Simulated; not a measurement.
BaTiO$_{3}$:
Space group Amm2 (No. 38); a = 3.9241 Å, b = 5.5882 Å, c = 5.5983 Å, α = β = γ = 90.00°

```json
[
 {"atom": "Ba", "site": "2a", "symmetry": "mm2", "x": "0.0000", "y": "0.0000", "z": "0.9983"},
 {"atom": "Ti", "site": "2b", "symmetry": "mm2", "x": "0.5000", "y": "0.5000", "z": "0.9883"},
 {"atom": "O", "site": "4e", "symmetry": "m..", "x": "0.5000", "y": "0.2472", "z": "0.2617"},
 {"atom": "O", "site": "2a", "symmetry": "mm2", "x": "0.0000", "y": "0.0000", "z": "0.5101"}
]
```
(The calculation used a cell of 5 atoms; values per cell refer to that cell.)

Relaxed with LDA.

**Question.** Decompose the optical modes at the zone centre into irreducible representations, and say which are infrared and Raman allowed.

**Answer.** Point group mm2: Γ_opt = 4A1 + A2 + 3B1 + 4B2. Infrared: A1, B1, B2. Raman: A1, A2, B1, B2.

**Question.** Assign frequencies (DFPT, the unnamed program at the LDA level (PAW); without the LO–TO term).

**Answer.** B1 69i, B2 169, A1 176, B1 179, B2 197, A1 236, B2 283, A2 289, A1 296, B1 481, B2 485, A1 510 cm⁻¹.

Subscripts of B labels follow the axes of the standard setting.

This is a known low-temperature phase of the composition, computed here at zero pressure and temperature. The cell was relaxed with LDA under the symmetry of its start. At this level the phase is dynamically unstable (imaginary phonons). The run is not spin-polarised. Scalar-relativistic: spin–orbit coupling is off unless named, which matters more the heavier the elements.

Potentials: the earlier of the program's two PAW sets. The files were generated under PBE; for other functionals the program regenerates the frozen cores, and for LDA and PBEsol the local potential too.
